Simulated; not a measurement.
# B2SbP3 and its competing phases

Level of theory: DFT PBE, scalar-relativistic, plane waves, PAW. All cells share a 420 eV cutoff and Γ-centred k meshes spaced at most about 0.3 Å⁻¹ (about 0.25 or finer for metals, 2π included). No spin polarisation.

Formation energies are uncorrected and refer to the elements' standard structures at the same level. The references include black phosphorus.

Temperature and zero-point effects are left out. These runs have no spin–orbit coupling, which can matter for Sb. The reference form of P is held partly by dispersion forces, which this level lacks.

The competitors are the elements and 3 reference phases of this chemical system (from databases or known types: B6P, BP, SbP), relaxed at the same level; other known phases may be missing.

The candidate was reached from: Li3MnAs2 type (P-4m2), changed on relaxing.

```cif
data_structure
_symmetry_space_group_name_H-M 'P4/mmm'
_symmetry_Int_Tables_number 123
_cell_length_a 4.0913
_cell_length_b 4.0913
_cell_length_c 5.4465
_cell_angle_alpha 90.000
_cell_angle_beta 90.000
_cell_angle_gamma 90.000
_cell_volume 91.17
loop_
_atom_site_label
_atom_site_type_symbol
_atom_site_symmetry_multiplicity
_atom_site_Wyckoff_symbol
_atom_site_fract_x
_atom_site_fract_y
_atom_site_fract_z
_atom_site_occupancy
B1 B 2 f 0.00000 0.50000 0.00000 1
Sb1 Sb 1 b 0.00000 0.00000 0.50000 1
P1 P 1 c 0.50000 0.50000 0.00000 1
P2 P 1 a 0.00000 0.00000 0.00000 1
P3 P 1 d 0.50000 0.50000 0.50000 1
```

Question: Into what would it decompose?

Answer: Its formation energy is 0.664 eV/atom. The lowest competing mixture at this composition is this:

| phase | space group | source | share of atoms | ΔE_f (eV/atom) |
| --- | --- | --- | --- | --- |
| Sb | - | element | 0.1667 | -0.0015 |
| P | - | element | 0.1667 | -0.0005 |
| BP | F-43m (No. 216) | Materials Project | 0.6667 | -0.429 |

The lowest database cells of Sb (-0.0015) and P (-0.0005) lie slightly below the reference, hence the non-zero entries.

The mixture lies at -0.286 eV/atom, and the candidate lies 0.95 eV/atom above it. The candidate matches no cell in the subsets of the Crystallography Open Database and the Materials Project at hand. A phase this far over the hull is unlikely to be made.
